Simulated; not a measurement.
```cif
data_Mn8
_chemical_formula_sum 'Mn8'
_space_group_name_H-M_alt 'Fd-3m :1'
_space_group_IT_number 227
_space_group_name_Hall 'F 4d 2 3 -1d'
_cell_length_a 4.88268
_cell_length_b 4.88268
_cell_length_c 4.88268
_cell_angle_alpha 90.000
_cell_angle_beta 90.000
_cell_angle_gamma 90.000
loop_
_atom_site_label
_atom_site_type_symbol
_atom_site_symmetry_multiplicity
_atom_site_Wyckoff_symbol
_atom_site_fract_x
_atom_site_fract_y
_atom_site_fract_z
_atom_site_occupancy
Mn1 Mn 8 a 0.00000 0.00000 0.00000 1
```

**Question.** Decompose the zone-centre vibrations into irreducible representations and say which are IR or Raman active.

**Answer.** Point group m-3m, 2 atoms in the primitive cell, 6 modes. Γ = T2g + T1u. Acoustic: T1u. IR active: none. Raman active: T2g. Silent: none. (Labels as in phonopy's character tables, standard setting.)

The structure was relaxed: PBEsol, not spin-polarised, no dispersion term. These elements were put into this structure type; it need not be a real phase. Analysis: spglib and pymatgen, 0.01 Å.
